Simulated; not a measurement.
Ag2S (anti-fluorite)

```yaml
crystal:
  lattice:
    - [0.00000, 3.04486, 3.04486]
    - [3.04486, 0.00000, 3.04486]
    - [3.04486, 3.04486, 0.00000]
  atoms:
    - { symbol: S, position: [0.00000, 0.00000, 0.00000] }
    - { symbol: Ag, position: [0.25000, 0.25000, 0.25000] }
    - { symbol: Ag, position: [0.75000, 0.75000, 0.75000] }
```

Two-dimensional scan of atom 3 (Ag, nearest neighbour S at 2.637 Å; its periodic images, 4.3 Å or more away, move with it): u runs along (1.000, 0.000, 0.000), v along (0.000, 1.000, 0.000) (Cartesian). Cell and other atoms are fixed.

These are PBEsol (plane waves to 420 eV, PAW, scalar-relativistic) values and carry that method's errors. k mesh 11×11×11 (Γ-centred), Fermi-Dirac smearing 0.05 eV. Energies are smeared free energies. With partly filled bands, energies and forces of such displacements shift with the k mesh and the smearing. Ag2S was placed on the fluorite prototype; in this space group it isn't among the measured cells at hand, so whether it has been observed is unchecked; the measured ambient cells at hand have space group No. 14. Ag2S was relaxed with its symmetry unable to fall. At this level the bands of Ag2S touch or barely overlap. The last digit holds for this mesh only.

Changes of ΔE (eV/cell) from the point u = 0.000 Å, v = 0.000 Å when one coordinate moves alone (two changes are said to add if the coupling is within 5 % of the smaller one, nearly so within 20 %):

| point | change |
|---|---|
| u = 0.000 Å, v = -0.660 Å | 0.6433 |
| u = 0.000 Å, v = -0.440 Å | 0.1871 |
| u = 0.000 Å, v = -0.220 Å | 0.0361 |
| u = -0.660 Å, v = 0.000 Å | 0.6433 |
| u = -0.440 Å, v = 0.000 Å | 0.1871 |
| u = -0.220 Å, v = 0.000 Å | 0.0361 |
| u = 0.220 Å, v = 0.000 Å | 0.0361 |
| u = 0.440 Å, v = 0.000 Å | 0.1871 |
| u = 0.660 Å, v = 0.000 Å | 0.6433 |
| u = 0.000 Å, v = 0.220 Å | 0.0361 |
| u = 0.000 Å, v = 0.440 Å | 0.1871 |
| u = 0.000 Å, v = 0.660 Å | 0.6433 |

Problem. Do the two effects add at u = 0.220 Å, v = 0.440 Å? Give the computed change.

Solution. The sum of the single changes is 0.0361 + (0.1871) = 0.2232; the calculation gives 0.2750, so the coupling contributes 0.0518 (over 20 % of the smaller single change, not additive).

Problem. Do the two effects add at u = 0.440 Å, v = -0.440 Å? Give the computed change.

Solution. The sum of the single changes is 0.1871 + (0.1871) = 0.3742; the calculation gives 0.5685, so the coupling contributes 0.1943 (over 20 % of the smaller single change, not additive).

Problem. What is the change at u = 0.220 Å, v = 0.660 Å, where both move, and how far is it from the sum?

Solution. The sum of the single changes is 0.0361 + (0.6433) = 0.6794; the calculation gives 0.7718, so the coupling contributes 0.0924 (over 20 % of the smaller single change, not additive).

(A displaced cell: forces are minus the slopes of the energy, force constants its curvatures, and phonons follow from these.)
